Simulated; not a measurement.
**Profile along the La–Bi line in LaBi (rock salt)**

LaBi (rock salt), conventional cell a = b = c = 6.661 Å, α = β = γ = 90.00°. The calculation uses the primitive cell of 2 atoms, to which meshes and values per cell refer.

Fields along a shortest La–Bi line of a {110} plane (3.33 Å), from La to Bi, interpolated on the slice's grid (step about 0.2 Å). Calculation: PBE (plane waves to 420 eV, PAW, scalar-relativistic). k mesh 12×12×12. Near the nuclei the fields are pseudised (PAW); where an atom keeps semicore shells as valence, they peak there. LaBi is run without spin polarisation. LaBi was relaxed with its symmetry unable to fall. Spin-orbit coupling is left out, though Bi is heavy.

| distance from La (Å) | valence electron density (e/Å³) | electron localisation function |
|---|---|---|
| 0.00 | 1.36 | x |
| 0.17 | 1.38 | x |
| 0.33 | 1.50 | x |
| 0.50 | 1.65 | x |
| 0.67 | 1.62 | 0.81 |
| 0.83 | 1.28 | 0.85 |
| 1.00 | 0.81 | 0.80 |
| 1.17 | 0.46 | 0.58 |
| 1.33 | 0.27 | 0.32 |
| 1.50 | 0.19 | 0.22 |
| 1.67 | 0.19 | 0.31 |
| 1.83 | 0.22 | 0.46 |
| 2.00 | 0.29 | 0.50 |
| 2.16 | 0.43 | 0.47 |
| 2.33 | 0.73 | 0.44 |
| 2.50 | 1.46 | 0.42 |
| 2.66 | 3.04 | 0.31 |
| 2.83 | 4.93 | x |
| 3.00 | 6.45 | x |
| 3.16 | 7.68 | x |
| 3.33 | 8.24 | x |

x: too close to a nucleus for the ELF to mean much.

Density on the La–Bi line (3.33 Å) at its density minimum, 1.6 Å from La: 0.18 e/Å³. ELF at that point: 0.2.
